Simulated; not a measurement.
TiPbO₃:
```
TiPbO3
1.0
    3.91959     0.00000     0.00000
    0.00000     3.91959     0.00000
    0.00000     0.00000     3.91959
Ti Pb O
1 1 3
Direct
  0.50000   0.50000   0.50000
  0.00000   0.00000   0.00000
  0.50000   0.00000   0.50000
  0.00000   0.50000   0.50000
  0.50000   0.50000   0.00000
```

The unnamed program at the PBEsol level (PAW) gives a gap of 1.58 eV without spin–orbit coupling, maximum at X, minimum at Γ.

Problem. What happens when spin–orbit coupling is switched on?

Solution. The gap shrinks by 0.04 eV, to 1.54 eV; maximum at X, minimum at Γ.

Problem. Give the electron effective mass with spin–orbit coupling, band 1 of 2 at the edge.

Solution. 1.3 along [100], 0.87 along [110], 0.69 along [111] (mₑ).

Problem. Give the electron effective mass with spin–orbit coupling, band 2 of 2 at the edge.

Solution. 0.44 along [100], 0.53 along [110], 0.63 along [111] (mₑ).

Problem. Give the hole effective mass with spin–orbit coupling.

Solution. 0.21, 0.73, 0.73 mₑ (principal values).

Space group Pm-3m (cubic perovskite). This is a known high-temperature phase of the composition, computed here at zero pressure and temperature. The PBEsol relaxation kept the symmetry of its start. At this level the phase is dynamically unstable (imaginary phonons). No spin polarisation was allowed.

Potentials: the earlier of the program's two PAW sets. The files were generated under PBE; for other functionals the program regenerates the frozen cores, and for LDA and PBEsol the local potential too.
